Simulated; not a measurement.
Input file for the program:

Input:
```yaml
crystal:
  lattice:
    - [3.638191086, -8.2069062406, 0.0]
    - [3.638191086, 8.2069062406, 0.0]
    - [0.0, 0.0, 10.6393198546]
  atoms:
    - { symbol: Rb, position: [0.2217730613, 0.7782269387, 0.75] }
    - { symbol: Rb, position: [0.7782269387, 0.2217730613, 0.25] }
    - { symbol: Rb, position: [0.6131967325, 0.3868032675, 0.5420680299] }
    - { symbol: Rb, position: [0.3868032675, 0.6131967325, 0.4579319701] }
    - { symbol: Rb, position: [0.3868032675, 0.6131967325, 0.0420680299] }
    - { symbol: Rb, position: [0.6131967325, 0.3868032675, 0.9579319701] }
    - { symbol: Li, position: [0.0, 0.0, 0.5] }
    - { symbol: Li, position: [0.0, 0.0, 0.0] }
    - { symbol: Pb, position: [0.1833551257, 0.2506928978, 0.75] }
    - { symbol: Pb, position: [0.8166448743, 0.7493071022, 0.25] }
    - { symbol: Pb, position: [0.2506928978, 0.1833551257, 0.25] }
    - { symbol: Pb, position: [0.7493071022, 0.8166448743, 0.75] }
    - { symbol: Pb, position: [0.8324849056, 0.1675150944, 0.6066690282] }
    - { symbol: Pb, position: [0.1675150944, 0.8324849056, 0.3933309718] }
    - { symbol: Pb, position: [0.1675150944, 0.8324849056, 0.1066690282] }
    - { symbol: Pb, position: [0.8324849056, 0.1675150944, 0.8933309718] }
kpoints:
  mp_grid: { grid: [4, 4, 3] }
hamiltonian:
  xc: r2scan
  pseudopotentials: { kind: paw }
scf:
  occupations: { method: gaussian, width: 0.01 }
relax:
  f_tol: 0.01
  max_steps: 60
  cell: { stress_tol: 0.004 }
output: { eigenvalues: true }
```

Output (shortened):

```
Pseudopotential: Rb, paw, valence charge 9
Pseudopotential: Li, paw, valence charge 3
Pseudopotential: Pb, paw, valence charge 14
Functional definition: r2SCAN
Crystal: 16 atoms, lattice volume = 635.344 Å³
Basis set: ecut = 500 eV, 16183 PW (Γ), exchange–correlation on 288×288×320 points (64 copies of the dense FFT grid, shifted against one another)
Bands: 104, of which v1, the nominal top of the filled ones, is band 86 counted from 1 (85 counted from 0)
Symmetry: 8 space group operations
Space group: Cmcm (ITA 63), of the structure as read, at distance tolerance 8.6e-5 Å
k-points: 14 of 48
SCF 1 converged in 8 iterations: F = -115451.020228 eV  dr2 = 3.23e-8
relax step   1: F+E_penalty+E_count = -115451.02022814 eV  Δ(F+E_penalty+E_count) = +0.000e0 eV  max|allowed force component| = 6.299e-3 eV/Å  Δτ_max = 0.0000 Å  P = +0.000 GPa  Ω = 635.344 Å³  (8 SCF iters, dr2 threshold 1.00e-7 eV, accepted)
Crystal: 16 atoms, lattice volume = 635.418 Å³
SCF 2 converged in 8 iterations: F = -115451.020277 eV  dr2 = 3.49e-11
relax step   2: F+E_penalty+E_count = -115451.02027724 eV  Δ(F+E_penalty+E_count) = -4.910e-5 eV  max|allowed force component| = 2.516e-3 eV/Å  Δτ_max = 0.0020 Å  P = +0.004 GPa  Ω = 635.418 Å³  energy of the carried Pulay correction = -4.331e-6 eV  (8 SCF …
Crystal: 16 atoms, lattice volume = 635.493 Å³
SCF 3 converged in 7 iterations: F = -115451.020288 eV  dr2 = 8.67e-11
relax step   3: F+E_penalty+E_count = -115451.02028845 eV  Δ(F+E_penalty+E_count) = -1.121e-5 eV  max|allowed force component| = 7.375e-4 eV/Å  Δτ_max = 0.0011 Å  P = +0.000 GPa  Ω = 635.493 Å³  energy of the carried Pulay correction = -8.747e-6 eV  (7 SCF …
Crystal: 16 atoms, lattice volume = 635.511 Å³
Basis set: ecut = 500 eV, 16191 PW (Γ), exchange–correlation on 288×288×320 points (64 copies of the dense FFT grid, shifted against one another)
SCF 4 converged in 9 iterations: F = -115451.020291 eV  dr2 = 9.95e-14
relax step   4: F+E_penalty+E_count = -115451.02029107 eV  Δ(F+E_penalty+E_count) = -2.615e-6 eV  max|allowed force component| = 4.380e-4 eV/Å  Δτ_max = 0.0006 Å  P =  0.000 GPa  Ω = 635.511 Å³  energy of the carried Pulay correction = -9.856e-6 eV  (9 SCF iters, accepted)
Crystal: 16 atoms, lattice volume = 635.511 Å³
SCF 5 converged in 6 iterations: F = -115451.020300 eV  dr2 = 9.37e-14
relax step   5: F+E_penalty+E_count = -115451.02029991 eV  Δ(F+E_penalty+E_count) = -8.847e-6 eV  max|allowed force component| = 4.374e-4 eV/Å  Δτ_max = 0.0000 Å  P =  0.000 GPa  Ω = 635.511 Å³  stress off target by 2.09e-3 GPa  SCF on the basis re-selected …
SCF converged after 6 iterations
Stability not checked: this state was not tested for a lower state beside it, because too few of the mixer's solves of this state at the end of the SCF gave a …
Free energy (F): -115451.020300 eV
Harris-Foulkes:  -115451.020300 eV  (|F-HF|=5.82e-11)
Internal energy: -115451.020300 eV  (E = F + TS)
E sigma→0 (E₀):  -115451.020300 eV
Fermi energy:    6.220544 eV
--- Per-component energies (eV) ---
  E_band       = -1519.539129
  E_kinetic    = 3521.236078
  E_local      = -15823.306607  (includes V_loc(G=0)·N_el)
  E_nonlocal   = 3768.333605
  E_hartree    = 6003.931305
  E_xc         = -2425.506038
  E_vxc        = -2089.088554  (∫ρ·V_xc dr)
  E_paw        = -99345.033704  (= ΣΔE_a)
  E_vpaw       = -3043.697938  (= ΣTr[D̂ρ^β])
  E_aug_tail   = -0.000050  (compensation charges beyond the density's cutoff)
  E_vtau       = 139.121711  (kinetic-family band-sum trace: ∫τ·v_τ [+ j·A + Jᵃ·Aᵃ] dr)
  E_ewald      = -11157.517344
  E_core_change = 6.842455  (= ΣΔE_core)
  E_smearing   =  0.000000  (= −TS)
  E_closure    =  0.000000  (closes the sum)
  Σ components = -115451.020300   (vs F -115451.020300, Δ=0.00e0)
--- Forces (eV/Å), atoms counted from 1 ---
  atom   1  Rb     0.00000000     0.00028930     0.00000000
  atom   2  Rb     0.00000000    -0.00028930     0.00000000
  atom   3  Rb     0.00000000    -0.00043736     0.00007618
  atom   4  Rb     0.00000000     0.00043736    -0.00007618
  atom   5  Rb     0.00000000     0.00043736     0.00007618
  atom   6  Rb     0.00000000    -0.00043736    -0.00007618
  atom   7  Li     0.00000000     0.00000000     0.00000000
  atom   8  Li     0.00000000     0.00000000     0.00000000
  atom   9  Pb    -0.00002763    -0.00009742     0.00000000
  atom  10  Pb     0.00002763     0.00009742     0.00000000
  atom  11  Pb    -0.00002763     0.00009742     0.00000000
  atom  12  Pb     0.00002763    -0.00009742     0.00000000
  atom  13  Pb     0.00000000     0.00023621     0.00012971
  atom  14  Pb     0.00000000    -0.00023621    -0.00012971
  atom  15  Pb     0.00000000    -0.00023621     0.00012971
  atom  16  Pb     0.00000000     0.00023621    -0.00012971
  max |Σ_I F_I| component: 6.94e-18 eV/Å
--- Stress (GPa, compression-positive) ---
       -0.000049       0.000000       0.000000
        0.000000      -0.002088       0.000000
        0.000000       0.000000       0.001179
  P = ⅓ Tr σ = -0.0003 GPa (-0.003 kbar)
--- Band table (eV; the first three rows and the last of 14) ---
  k-point 0: bands = ["-42.2748", "-42.2748", "-23.5313", "-23.5308", "-23.3412", "-23.3377", "-23.3183", "-23.3143", "-11.5238", "-11.5234", "-11.4131", "-11.4128", "-11.3842", "-11.3805", "-11.3417", "-11.3416", "-11.3373", "-11.3340", "-11.2862", …
  k-point 1: bands = ["-42.2748", "-42.2748", "-23.5311", "-23.5309", "-23.3405", "-23.3387", "-23.3171", "-23.3152", "-11.5240", "-11.5239", "-11.4132", "-11.4130", "-11.3833", "-11.3814", "-11.3417", "-11.3416", "-11.3365", "-11.3348", "-11.2861", …
  k-point 2: bands = ["-42.2748", "-42.2748", "-23.5312", "-23.5308", "-23.3413", "-23.3376", "-23.3182", "-23.3144", "-11.5220", "-11.5216", "-11.4124", "-11.4121", "-11.3844", "-11.3819", "-11.3401", "-11.3396", "-11.3366", "-11.3350", "-11.2775", …
  k-point 13: bands = ["-42.2748", "-42.2748", "-23.5311", "-23.5309", "-23.3406", "-23.3387", "-23.3170", "-23.3153", "-11.5247", "-11.5240", "-11.4138", "-11.4134", "-11.3830", "-11.3815", "-11.3402", "-11.3397", "-11.3364", "-11.3354", "-11.2864", …
--- Relaxed structure (4 steps of the walk, 4 accepted, 1 SCFs on fresh bases) ---
  F+E_penalty+E_count = -115451.02029991 eV   max|allowed force component| = 4.374e-4 eV/Å   (the final SCF, on the basis selected at the relaxed cell)
  cell:  # Å, volume = 635.5111 Å³
    - [3.638512404120224, -8.204185635574044, 0.0]
    - [3.638512404120224, 8.204185635574044, 0.0]
    - [0.0, 1.0340364346472116e-19, 10.644709563805462]
  atoms:
    - { symbol: Rb, position: [0.22186055500589696, 0.7781394449941029, 0.7500000000000001] }
    - { symbol: Rb, position: [0.7781394449941029, 0.22186055500589696, 0.25] }
    - { symbol: Rb, position: [0.613065740347125, 0.38693425965287487, 0.5419626023652939] }
    - { symbol: Rb, position: [0.38693425965287487, 0.613065740347125, 0.4580373976347061] }
    - { symbol: Rb, position: [0.38693425965287487, 0.613065740347125, 0.04196260236529393] }
    - { symbol: Rb, position: [0.613065740347125, 0.38693425965287487, 0.9580373976347062] }
    - { symbol: Li, position: [0.0, 0.0, 0.5] }
    - { symbol: Li, position: [0.0, 0.0, 0.0] }
    - { symbol: Pb, position: [0.18350597200518898, 0.25049631807024686, 0.7500000000000001] }
    - { symbol: Pb, position: [0.8164940279948109, 0.7495036819297528, 0.25] }
    - { symbol: Pb, position: [0.25049631807024686, 0.18350597200518898, 0.25] }
    - { symbol: Pb, position: [0.7495036819297528, 0.8164940279948109, 0.7500000000000001] }
    - { symbol: Pb, position: [0.8326304047431785, 0.16736959525682138, 0.6067593847251264] }
    - { symbol: Pb, position: [0.16736959525682138, 0.8326304047431785, 0.3932406152748737] }
    - { symbol: Pb, position: [0.16736959525682138, 0.8326304047431785, 0.10675938472512621] }
    - { symbol: Pb, position: [0.8326304047431785, 0.16736959525682138, 0.8932406152748738] }
```

Cost: around 9 core-minutes (rough) on shared cores.

The first step of the workflow began from a Materials Project structure, measured or hypothetical; the Crystallography Open Database copy checked does not list it. Its standing as an ambient phase is unchecked. Symmetry was held in the r²SCAN relaxation; whether a distortion lowers the energy is not shown. Spin–orbit coupling is left out wherever it is not named.

Potentials: the later of the program's two PAW sets.

The program is a plane-wave DFT code.
